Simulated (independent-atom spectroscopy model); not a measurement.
Calculated thin-foil intensities (RBEB ionisation, xraylib yields and rates) for an ideal detector. Only a fixed set of main lines is modelled (Kα, Kβ; from Sc Lℓ, Lη, Lα, Lβ1-4,6,15, Lγ1-3; from Gd Mα and Mβ, which are rough), and Siegbahn partners within 80 eV are merged at their weighted mean. Lines under 0.5 % are left out. Conditions: 120 keV beam, spectrum up to 20 keV.

Question: Which composition gives this spectrum?

```csv
energy (keV),relative intensity
1.348,100.0
1.388,35.4
2.377,1.5
2.696,40.6
2.834,14.7
2.906,3.4
3.001,2.7
3.144,1.0
3.364,0.59
5.943,3.5
6.716,80.9
6.790,0.92
7.471,6.7
7.526,35.5
7.635,0.81
7.653,9.3
7.910,13.7
8.757,6.2
9.072,3.9
```

In this model the signal per atom, relative to the largest, is 1.00 for the peak at 1.348, 0.948 for the peak at 2.696.

A. HoRh₂
B. HoRh
C. Ho₇Rh₃
D. Ho₅Rh₃

Answer: C. Assignments: 1.348 Ho Mα1,2, 1.388 Ho Mβ, 2.377 Rh Lℓ, 2.696 Rh Lα1,2, 2.834 Rh Lβ1, 2.906 Rh Lβ3,4, 3.001 Rh Lβ2,15, 3.144 Rh Lγ1, 3.364 Rh Lγ2,3, 5.943 Ho Lℓ, 6.716 Ho Lα1,2, 6.790 Ho Lη, 7.471 Ho Lβ4, 7.526 Ho Lβ1, 7.635 Ho Lβ6, 7.653 Ho Lβ3, 7.910 Ho Lβ2,15, 8.757 Ho Lγ1, 9.072 Ho Lγ2,3. Intensity over signal per atom gives Ho 100.0/1.00 ≈ 100, Rh 40.6/0.948 ≈ 43, in the ratio 7 : 3.
